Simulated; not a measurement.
Problem. SrGa$_{4}$ in space group I4/mmm (No. 139; Sr on 2a, Ga on 4e, Ga on 4d) is relaxed with DFT-PBEsol with PAW potentials. What lattice parameters of the conventional cell result?

Solution. a = 4.400 Å, c = 10.616 Å.

Problem. Give the free coordinates with the occupied sites.

Solution. In one choice of origin and axes:

| atom | site | symmetry | x | y | z |
|---|---|---|---|---|---|
| Sr | 2a | 4/mmm | 0.0000 | 0.0000 | 0.0000 |
| Ga | 4e | 4mm | 0.0000 | 0.0000 | 0.3826 |
| Ga | 4d | -4m2 | 0.0000 | 0.5000 | 0.2500 |

The workflow started from an entry of the Crystallography Open Database (COD). Its standing as an ambient phase is unchecked. Symmetry was held in the PBEsol relaxation; whether a distortion lowers the energy is not shown. Axis ratios of metals converge slowly with the k-mesh, so a and c are less sure than the volume.

Potentials: the later of the program's two PAW sets.
